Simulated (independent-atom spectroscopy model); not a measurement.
Calculated for a thin film: kinematic factor at the mean atomic weight, Rutherford cross section in the laboratory frame with L'Ecuyer screening, area = atoms × cross section. Energy loss, isotope splitting and nuclear resonances are left out, resolution is ideal, and atoms about as light as the ion give no peak. Conditions: 0.3 MeV ¹H ions, scattering angle 150°.

**Question.** Which composition gives this spectrum?

| energy (keV) | relative intensity |
| --- | --- |
| 286.1 | 87.9 |
| 288.5 | 100.0 |
| 292.6 | 35.7 |

In this model the signal per atom, relative to the largest, is 0.308 for the peak at 286.1, 0.467 for the peak at 288.5, 1.00 for the peak at 292.6.

A. Sm₂Mo₄Se₇
B. Sm₂Mo₅Se₈
C. Sm₂Mo₅Se₉
D. SmMo₆Se₈

**Answer.** D. Assignments: 286.1 Se, 288.5 Mo, 292.6 Sm. Intensity over signal per atom gives Se 87.9/0.308 ≈ 290, Mo 100.0/0.467 ≈ 210, Sm 35.7/1.00 ≈ 36, in the ratio 8 : 6 : 1.
